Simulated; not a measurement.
AcP in the NiAs-type structure

Method: PBEsol, scalar-relativistic; no spin polarisation; PAW, 600 eV, Γ-centred 8×8×4 mesh, 0.05 eV Gaussian smearing; PAW files: the program's generated set soft_2.

```cif
data_structure
_symmetry_space_group_name_H-M 'P6_3/mmc'
_symmetry_Int_Tables_number 194
_cell_length_a 4.3131
_cell_length_b 4.3131
_cell_length_c 7.5960
_cell_angle_alpha 90.000
_cell_angle_beta 90.000
_cell_angle_gamma 120.000
_cell_volume 122.37
loop_
_atom_site_label
_atom_site_type_symbol
_atom_site_symmetry_multiplicity
_atom_site_Wyckoff_symbol
_atom_site_fract_x
_atom_site_fract_y
_atom_site_fract_z
_atom_site_occupancy
Ac1 Ac 2 a 0.00000 0.00000 0.00000 1
P1 P 2 c 0.33333 0.66667 0.25000 1
```

The start was a prototype's sites filled with these elements, not a measured cell.

Which orbitals carry the states at the Fermi level, and how many states are there?

The filled and empty bands only just touch, so this is a zero-gap or semimetallic case rather than a good metal. Within 0.1 eV of it: P 3p 65 %, Ac 6d 27 % (shares among the projected shells). The density of states at the Fermi level is about 0.15 states/eV per cell, averaged over 0.3 eV.

Density of states (tetrahedra, averaged over 0.3 eV; states/eV per cell of 4 atoms; energy in eV from the Fermi level; projections on Löwdin-orthogonalised atomic orbitals, summed over sites):

| E | total | Ac 6d | P 3p | Ac 5f | Ac 7s | Ac 6p |
| --- | --- | --- | --- | --- | --- | --- |
| -3.40 | 0.08 | 0.03 | 0.04 | 0.00 | 0.01 | 0.00 |
| -3.10 | 0.93 | 0.28 | 0.44 | 0.02 | 0.15 | 0.01 |
| -2.80 | 2.23 | 0.60 | 1.10 | 0.08 | 0.33 | 0.03 |
| -2.50 | 3.48 | 0.84 | 1.82 | 0.16 | 0.50 | 0.07 |
| -2.20 | 4.65 | 1.38 | 2.52 | 0.18 | 0.36 | 0.12 |
| -1.90 | 3.89 | 1.23 | 2.18 | 0.17 | 0.15 | 0.09 |
| -1.60 | 4.61 | 1.48 | 2.70 | 0.21 | 0.08 | 0.09 |
| -1.30 | 5.44 | 1.53 | 3.31 | 0.32 | 0.06 | 0.15 |
| -1.00 | 5.20 | 1.17 | 3.33 | 0.34 | 0.07 | 0.21 |
| -0.70 | 5.67 | 1.05 | 3.81 | 0.45 | 0.05 | 0.24 |
| -0.40 | 3.54 | 0.44 | 2.58 | 0.31 | 0.02 | 0.15 |
| -0.10 | 0.29 | 0.01 | 0.24 | 0.02 | 0.00 | 0.01 |
| 0.20 | 0.35 | 0.30 | 0.03 | 0.01 | 0.01 | 0.00 |
| 0.50 | 1.28 | 1.06 | 0.11 | 0.06 | 0.01 | 0.01 |
| 0.80 | 1.39 | 1.11 | 0.12 | 0.10 | 0.02 | 0.01 |
| 1.10 | 1.42 | 1.10 | 0.12 | 0.14 | 0.02 | 0.01 |
| 1.40 | 1.60 | 1.20 | 0.13 | 0.18 | 0.03 | 0.01 |
| 1.70 | 2.43 | 1.72 | 0.18 | 0.34 | 0.06 | 0.02 |
| 2.00 | 3.53 | 2.36 | 0.33 | 0.53 | 0.12 | 0.02 |
| 2.30 | 3.36 | 2.42 | 0.22 | 0.47 | 0.10 | 0.01 |
| 2.60 | 3.60 | 2.50 | 0.26 | 0.58 | 0.08 | 0.01 |
| 2.90 | 3.22 | 2.05 | 0.19 | 0.69 | 0.10 | 0.01 |
| 3.20 | 3.43 | 1.84 | 0.17 | 0.95 | 0.17 | 0.02 |
| 3.50 | 4.37 | 2.00 | 0.22 | 1.36 | 0.31 | 0.02 |
| 3.80 | 4.20 | 1.68 | 0.20 | 1.52 | 0.30 | 0.02 |
| 4.10 | 7.18 | 2.38 | 0.31 | 3.28 | 0.39 | 0.03 |

Formal charges Ac³⁺, P³⁻ balance and leave closed shells on every ion, yet the run finds no gap: the anions' valence bands overlap the cations' empty bands. Semilocal functionals make gaps too small, by up to about 1 eV in such compounds, so the real crystal may have a narrow gap or be a semimetal.

Spin–orbit coupling, which matters for such heavy elements, is left out.

Run time: a run of the PBEsol single point behind this (4 atoms in its input) took 39 s on 4 threads (processor not recorded). The command was `dft run input.yaml --threads 4 --pin off --max-ram 4096MiB --backend cpu --events-out ev --progress --plain --runs-dir out`. The program was a development build.
